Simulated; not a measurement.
Data:

MgTe:
```cif
data_Mg2Te2
_chemical_formula_sum 'Mg2 Te2'
_space_group_name_H-M_alt 'P 1'
_space_group_IT_number 1
_cell_length_a 4.57661
_cell_length_b 4.57661
_cell_length_c 7.45604
_cell_angle_alpha 90.000
_cell_angle_beta 90.000
_cell_angle_gamma 120.000
loop_
_space_group_symop_operation_xyz
  'x, y, z'
loop_
_atom_site_label
_atom_site_type_symbol
_atom_site_fract_x
_atom_site_fract_y
_atom_site_fract_z
_atom_site_occupancy
Mg1 Mg 0.66667 0.33333 0.00068 1
Mg2 Mg 0.33333 0.66667 0.50068 1
Te1 Te 0.66667 0.33333 0.62452 1
Te2 Te 0.33333 0.66667 0.12452 1
```

This is the r²SCAN-relaxed structure.

Question: All from r²SCAN (plane waves, PAW), unless another level is named. Predict the bulk modulus (Birch–Murnaghan fit).

Answer: 374 kbar.

Question: And the highest zone-centre frequency (without LO–TO term)?

Answer: 265 cm^-1.

Space group P6_3mc (wurtzite). Symmetry was held in the r²SCAN relaxation; of distortions, only those at the zone centre were tested. Scalar-relativistic: spin–orbit coupling is off unless named, which matters more the heavier the elements.

Potentials: the later of the program's two PAW sets.
